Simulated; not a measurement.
FeB (Cmcm), relaxed with PBE (plane waves, PAW): a = 2.8912 Å, b = 7.5217 Å, c = 2.9457 Å, α = 90.00°, β = 90.00°, γ = 90.00°.

| Item | Value |
|---|---|
| ΔH_f (eV/atom) | -0.38 |
| spin order and moments (μB) | ferromagnetic; net 0.70 per atom; largest site about 1.5 |

**Question.** The same phase is relaxed and computed with r²SCAN in the same code. What are the cell and these values now?

**Answer.** a = 2.9040 Å, b = 7.5950 Å, c = 2.9226 Å, α = 90.00°, β = 90.00°, γ = 90.00°.

ΔH_f (eV/atom): -0.26
spin order and moments (μB): ferromagnetic; net 0.96 per atom; largest site about 2.0

Spin orders computed, not proven ground states: FeB, Cmcm (Fe on 4c, B on 4c) with PBE ferromagnetic; FeB, Cmcm (Fe on 4c, B on 4c) with r²SCAN ferromagnetic. Standing as an ambient phase not checked: FeB, Cmcm (Fe on 4c, B on 4c). All cells were relaxed under the symmetry of their starts (and spin orders); stability against distortions was not tested throughout.

Potentials: the later of the program's two PAW sets.

The program is a plane-wave DFT code.

Formation energies count from the lowest solids of the elements computed at the same level, not from gases.
